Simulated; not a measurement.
LiF (rock salt, Fm-3m) at seven volumes, plane-wave PAW r²SCAN, scaled uniformly. One row is withheld.

```csv
V (Å³/atom),P (GPa),gap on the k-mesh (eV)
7.227,8.91,11.29
7.465,5.46,10.95
7.703,2.51,10.63
7.942,0.00,10.33
8.180,-2.15,10.05
8.418,-3.99,9.79
8.656,?,?
```

Task: Fit the shown pressures and predict the withheld one.

Result: P = (3/2)B₀(x^(7/2) − x^(5/2))[1 + (3/4)(B′ − 4)(x − 1)] with x = (V₀/V)^(2/3). Least squares on the six rows gives V₀ = 7.941 Å³/atom, B₀ = 77.4 GPa, B′ = 4.23. At V = 8.656, x = 0.9441 and P = -5.56 GPa. The run itself gave -5.56 GPa.

Task: Do the same for the gap.

Result: A parabola in y = ln(V/V₀) gives E_g = 10.33 + (-9.6)y + (6)y² eV; at y = 0.0862 that is 9.54 eV. The run gave 9.54 eV.

The cell was relaxed with r²SCAN under the symmetry of its start; phonons on a q-mesh show no instability.

Potentials: the later of the program's two PAW sets.
